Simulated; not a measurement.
# Cd$_{2}$I$_{3}$Cl: course of a relaxation

The calculation used DFT PBEsol, scalar-relativistic, plane waves, PAW. Settings: 420 eV cutoff, 8×8×4 k-mesh, Gaussian smearing of 0.02 eV, no spin polarisation.

What was changed: 3 of 4 Cl sites taken by I, cell and atoms relaxed.

Command:

```bash
dft run input.yaml --threads 1 --pin off --max-ram 2560MiB --backend cpu --events-out ev --progress --plain --runs-dir out
```

Input:

```yaml
crystal:
  lattice:
    - [-2.0622530446, 3.5719270513, 0.0]
    - [0.0, -2.3812847009, 6.8347180442]
    - [6.1867591338, 3.5719270513, 0.0]
  atoms:
    - { symbol: Cd, position: [0.5, 0.0, 0.5] }
    - { symbol: Cd, position: [0.0, 0.0, 0.0] }
    - { symbol: Cl, position: [0.1193039631, 0.2386079262, 0.373101321] }
    - { symbol: I, position: [0.6193039631, 0.2386079262, 0.873101321] }
    - { symbol: I, position: [0.3806960369, 0.7613920738, 0.126898679] }
    - { symbol: I, position: [0.8806960369, 0.7613920738, 0.626898679] }
basis:
  ecutwfc: 420
kpoints:
  mp_grid: { grid: [8, 8, 4] }
hamiltonian:
  xc: pbesol
scf:
  occupations: { method: gaussian, width: 0.02 }
output:
  forces: true
  stress: true
  eigenvalues: true
relax:
  adjacent_minimum: "off"
  f_tol: 0.015
  max_steps: 60
  cell: { stress_tol: 0.15 }
```

F is the free energy. Steps run on the plane waves of an earlier cell, but the last one, and at times one on the way, on a freshly chosen basis, so a repeated geometry can differ a little in energy.

Steps:

```
step F − F(1) (eV) largest force component (eV/Å) V (Å³/atom) P (GPa)
   1         0.0000                           0.786       33.564     0.71
   2        -0.1697                           0.284       33.851    -0.70
   3        -0.2069                           0.086       33.976     0.12
   4        -0.2104                           0.014       34.004     0.04
   5        -0.2110                           0.010       34.129     0.02
   6        -0.2114                           0.010       34.357     0.00
   7        -0.2120                           0.010       34.357     0.00
```

Relaxed structure:

```xyz
6
Lattice="-2.0731 3.5907 0.0000 -0.0055 -2.3970 6.9892 6.1631 3.5583 -0.0180" Properties=species:S:1:pos:R:3 pbc="T T T"
Cd    2.0249    3.5629    0.0654
Cd    0.0271    0.0156    0.0679
Cl    2.0532    1.1854    1.3810
I     4.0920    4.7563    1.7856
I    -0.0146   -0.0084    5.3128
I     2.0315    3.5667    5.3209
```

Symmetry: Cm, No. 8, monoclinic system. Conventional cell: a = 14.184 Å, b = 4.146 Å, c = 7.117 Å, α = 90.00°, β = 99.91°, γ = 90.00°. Cd (site symmetry m) has 2 Cl at 2.72 Å and 4 I at 2.92 to 2.96 Å as nearest neighbours. Around Cd (site symmetry m) lie 1 Cl at 2.68 Å and 5 I at 2.95 to 2.97 Å. Cl (site symmetry m) has 3 Cd at 2.68 to 2.72 Å as nearest neighbours. I (site symmetry m) is surrounded by 3 Cd at 2.94 to 2.97 Å. I (site symmetry m) is surrounded by 3 Cd at 2.92 to 2.95 Å. Around I (site symmetry m) lie 3 Cd at 2.95 to 2.96 Å.

The run converged. The run took 13 min on 1 thread of Arm Neoverse V1 (shared host), peak memory 0.88 GiB.